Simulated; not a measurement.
KNbO$_{3}$ (cubic perovskite)

```
CELL_PARAMETERS angstrom
      3.99619     0.00000     0.00000
      0.00000     3.99619     0.00000
      0.00000     0.00000     3.99619
ATOMIC_POSITIONS crystal
  K  0.00000 0.00000 0.00000
  Nb 0.50000 0.50000 0.50000
  O  0.00000 0.50000 0.50000
  O  0.50000 0.50000 0.00000
  O  0.50000 0.00000 0.50000
```

The slice is a {100} plane (indices of the conventional cell) through the point (0.500, 0.000, 0.500) (fractional), spanned by u = [100] and v = [010] in vectors of this cell: u (4.00 Å) and v (4.00 Å, at 90° to u). It covers one period; positions are fractions (u, v).

The numbers are results of r2SCAN (plane waves to 500 eV, PAW, scalar-relativistic), not measurements. k mesh 8×8×8. These are valence fields of a PAW run, semicore shells included where kept as valence: close to a nucleus they are smooth pseudo fields. KNbO3 is run without spin polarisation. KNbO3 was relaxed with its symmetry unable to fall. This is a high-temperature form of KNbO3.

Q: Around which element is the density of the highest valence band (whole band, smooth part) largest on this plane?

A: O. Mean over a disc round each atom, of radius 0.45 times the shortest bond: O 0.109, Nb 0.004 e/Å³.

Q: Around which element is the density of the lowest conduction band (whole band as if filled, smooth part) largest on this plane?

A: Nb. Mean over a disc round each atom, of radius 0.45 times the shortest bond: Nb 0.104, O 0.022 e/Å³.

Q: What is the valence density on the shortest Nb–O line in this plane (2.00 Å), at its minimum between the atoms?

A: 0.83 e/Å³.

Q: Sketch the density of the highest valence band (whole band, smooth part) on this plane as a map.

A: 
```
|0379642100000000000001246973|
|1366531000000000000000135663|
|1244321000000000000000123442|
|1122110000000000000000011221|
|0111000000000000000000000111|
|0000000000000000000000000000|
|0000000000000111000000000000|
|0000000000011222110000000000|
|0000000000123444321000000000|
|0000000000135676531000000000|
|0000000001246999642100000000|
|0000000001246787642100000000|
|0000000001123333321100000000|
|0000000000111000111000000000|
|0000000001123333321100000000|
|0000000001246787642100000000|
|0000000001246999642100000000|
|0000000000135676531000000000|
|0000000000123444321000000000|
|0000000000011222110000000000|
|0000000000000111000000000000|
|0000000000000000000000000000|
|0111000000000000000000000111|
|1122110000000000000000011221|
|1244321000000000000000123442|
|1366531000000000000000135663|
|0379642100000000000001246973|
|0389742100000000000001247983|
```
Scale: ten equal steps from 0.000 (start of '0') to 0.307 (end of '9'), in the order '0123456789'. Values: density of the highest valence band (whole band, smooth part) in e/Å³. The map has 28 points along u (one character each, u = 0 at the left) and 28 along v (v = 0 in the bottom row).
